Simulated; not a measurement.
Ir:
```
Ir
1.0
    0.00000     1.91503     1.91503
    1.91503     0.00000     1.91503
    1.91503     1.91503     0.00000
Ir
1
Cartesian
  0.00000   0.00000   0.00000
```

Relaxed with PBEsol. Special points in fractions of this cell's reciprocal vectors: Γ (0.000, 0.000, 0.000); X (0.500, 0.000, 0.500); U (0.625, 0.250, 0.625); K (0.375, 0.375, 0.750); L (0.500, 0.500, 0.500); W (0.500, 0.250, 0.750).

Q: List the band energies nearest the Fermi level at these points for PBEsol in a plane-wave PAW code.

A: In eV from the Fermi level; about four levels below and three above (degenerate sets whole), none deeper than 8.9 eV; … stands for higher levels left out; points with the same levels are listed once.

| k | below | above |
|---|---|---|
| Γ | -3.99 -3.99 -3.99 | … |
| X | -8.07 -7.49 | 0.87 1.48 1.48 |
| U | -7.09 -6.12 -2.98 -0.93 | 0.58 … |
| L | -8.26 -4.09 -4.09 -0.88 | … |
| W | -6.40 -4.99 -4.99 -1.88 | 1.48 … |

Space group Fm-3m (fcc (Cu type)). The cell was relaxed with PBEsol under the symmetry of its start. No spin polarisation was allowed. Spin–orbit coupling is left out wherever it is not named.

Potentials: the earlier of the program's two PAW sets. The files were generated under PBE; for other functionals the program regenerates the frozen cores, and for LDA and PBEsol the local potential too.
